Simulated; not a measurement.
Ge3N4:
```cif
data_Ge24N32
_chemical_formula_sum 'Ge24 N32'
_space_group_name_H-M_alt 'Fd-3m :1'
_space_group_IT_number 227
_space_group_name_Hall 'F 4d 2 3 -1d'
_cell_length_a 8.21544
_cell_length_b 8.21544
_cell_length_c 8.21544
_cell_angle_alpha 90.000
_cell_angle_beta 90.000
_cell_angle_gamma 90.000
loop_
_atom_site_label
_atom_site_type_symbol
_atom_site_symmetry_multiplicity
_atom_site_Wyckoff_symbol
_atom_site_fract_x
_atom_site_fract_y
_atom_site_fract_z
_atom_site_occupancy
Ge1 Ge 16 c 0.12500 0.12500 0.12500 1
Ge2 Ge 8 b 0.50000 0.50000 0.50000 1
N1 N 32 e 0.36690 0.36690 0.36690 1
```
(The calculation used a cell of 14 atoms; values per cell refer to that cell.)

Relaxed with r²SCAN. The unnamed program at the r²SCAN level (PAW) gives a gap of 2.68 eV.

Task: What gap does HSE06 give on the same cell (PAW)?

Result: 3.44 eV, 0.76 eV more. The hybrid was solved on a coarser mesh and at special points; the gap given is the minimum over both.

| k | v1 r²SCAN | c1 r²SCAN | v1 HSE06 | c1 HSE06 |
|---|---|---|---|---|
| Γ | -0.03 | 2.68 | -0.05 | 3.44 |
| X | -0.19 | 5.55 | ___ | ___ |
| L | -0.11 | 4.25 | ___ | ___ |
| W | -0.45 | 5.96 | ___ | ___ |
| K | -0.06 | 5.58 | ___ | ___ |

Task: Top valence (v1) and lowest conduction level (c1) in eV from each method's valence maximum (which need not be a listed point): supply the withheld HSE06 values.

Result: 
- L, v1 HSE06: -0.12
- L, c1 HSE06: 5.09
- K, v1 HSE06: -0.07
- K, c1 HSE06: 6.51
- W, v1 HSE06: -0.48
- W, c1 HSE06: 6.97
- X, v1 HSE06: -0.22
- X, c1 HSE06: 6.51

Cost on shared cores: the r²SCAN run (SCF on a 6×6×6 mesh, then bands and DOS) roughly 2.6 core-minutes, the HSE06 run (SCF on 4×4×4, then a few points) very roughly 9 core-minutes; the tasks are unlike.

Symmetry was held in the r²SCAN relaxation. Scalar-relativistic: spin–orbit coupling is off unless named, which matters more the heavier the elements.

Potentials: the later of the program's two PAW sets.
